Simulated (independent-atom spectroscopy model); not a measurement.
# X-ray reflectivity of InP / Si / GaN

Simulated: specular X-ray reflectivity by Parratt recursion with Névot-Croce roughness and Henke factors; no beam divergence or background; θ is the grazing angle of incidence, not 2θ. Photon energy 10000 eV; layers from the top.

| layer | density (g/cm³) | thickness (nm) | roughness of its top (nm) |
| --- | --- | --- | --- |
| InP | 4.39 | 37.6 | 0.47 |
| Si | 1.99 | 15.8 | 0.86 |
| GaN | 6.15 | substrate | 0.75 |

```
θ (°)  log₁₀ R
 0.06    -0.01
 0.07    -0.02
 0.08    -0.02
 0.09    -0.02
  0.1    -0.02
 0.11    -0.03
 0.12    -0.03
 0.13    -0.03
 0.14    -0.04
 0.15    -0.04
 0.16    -0.05
 0.17    -0.06
 0.18    -0.06
 0.19    -0.07
  0.2    -0.09
 0.21    -0.11
 0.22    -0.15
 0.23    -0.24
 0.24    -0.66
 0.25    -0.67
 0.26    -0.42
 0.27    -1.59
 0.28    -1.10
 0.29    -0.91
  0.3    -1.20
 0.31    -2.23
 0.32    -1.60
 0.33    -1.16
 0.34    -1.12
 0.35    -1.36
 0.36    -2.09
 0.37    -2.77
 0.38    -1.70
 0.39    -1.45
  0.4    -1.48
 0.41    -1.76
 0.42    -2.42
 0.43    -3.07
 0.44    -2.25
 0.45    -2.02
 0.46    -2.08
 0.47    -2.38
 0.48    -2.74
 0.49    -2.51
  0.5    -2.25
 0.51    -2.20
 0.52    -2.40
 0.53    -2.97
 0.54    -3.82
 0.55    -2.71
```

The reflectivity stays below one half from 0.24° on. Away from its ends the grid shows 7 minima deeper than 0.02 in log₁₀ R, and log₁₀ R is -2.7 at 0.55°.
